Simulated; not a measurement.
**Energy landscape near a Sn₃Bi structure**

Theory: DFT PBE, scalar-relativistic, plane waves, PAW.

Settings: cutoff 420 eV, Γ-centred mesh 12×12×12 on the computed 4-atom cell, Gaussian smearing of 0.10 eV; no spin polarisation.

Reference cell:

```
CELL_PARAMETERS angstrom
-2.35125 2.35125 5.28309
2.35125 -2.35125 5.28309
2.35125 2.35125 -5.28309
ATOMIC_POSITIONS crystal
Sn 0.50000 0.50000 0.00000
Sn 0.25000 0.75000 0.50000
Sn 0.75000 0.25000 0.50000
Bi 0.00000 0.00000 0.00000
```

Each variant moves atoms of this cell by the vectors given, if any (Å), and then applies a symmetric strain (tensor components, Cartesian axes). The reference cell isn't relaxed at this level. Energies are per atom at zero smearing, counted from the lowest variant. Pressure is positive in compression.

1. strain (xx yy zz yz xz xy, %) -0.68 -0.68 8.32 0.00 0.00 0.00
2. strain (xx yy zz yz xz xy, %) -0.03 -0.03 -9.03 0.00 0.00 0.00
3. strain (xx yy zz yz xz xy, %) 4.92 4.92 -4.08 0.00 0.00 0.00

```tsv
result	ΔE (meV/atom)	P (GPa)
A	29.0	5.56
B	19.3	-2.40
C	0.0	-2.27
```

Q: Which variant gave which result?

A: A is 2, B is 1, C is 3. The pressure falls as the cell grows: from the smallest volume to the largest the variants are 2, 3, 1.

Spin–orbit coupling is left out, which can shift energies with elements as heavy as these.

Time and hardware: 3 timed runs behind this (PBE single point; inputs of 4 atoms) took 37 to 43 s of wall time each, on one thread (processor not recorded). Launch command: `dft run input.yaml --threads 1 --pin off --max-ram 1331MiB --backend cpu --events-out ev --progress --plain --runs-dir out`. The program was a development build.
